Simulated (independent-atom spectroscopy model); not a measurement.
## X-ray fluorescence of KVHSe₂O₇

Material: KVHSe₂O₇, density 3.433 g/cm³ (from a DFT-relaxed cell). Calculated with the Sherman equation for a thick sample under monochromatic light: primary fluorescence only, ideal detector. Only a fixed set of main lines is modelled (Kα, Kβ; from Sc Lℓ, Lη, Lα, Lβ1-4,6,15, Lγ1-3; from Gd Mα and Mβ, which are rough), and Siegbahn partners within 80 eV are merged at their weighted mean. Lines under 1 keV or 0.3 % are left out.

Conditions: 8.048 keV photons, incidence 90°, take-off 30° from the surface.

```csv
energy (keV),assignment,relative intensity,depth (μm)
1.379,"Se Lα1,2",0.74,0.85
1.419,Se Lβ1,0.38,0.91
3.313,"K Kα1,2",14.4,2.8
3.590,"K Kβ1,3",2.0,3.4
4.950,"V Kα1,2",100.0,5.6
5.427,"V Kβ1,3",16.1,6.9
```

The depth is the 1/e sampling depth of each line in this geometry.

No peak is listed for H, O: its lines are not excited, lie outside the range or fall under the cut.
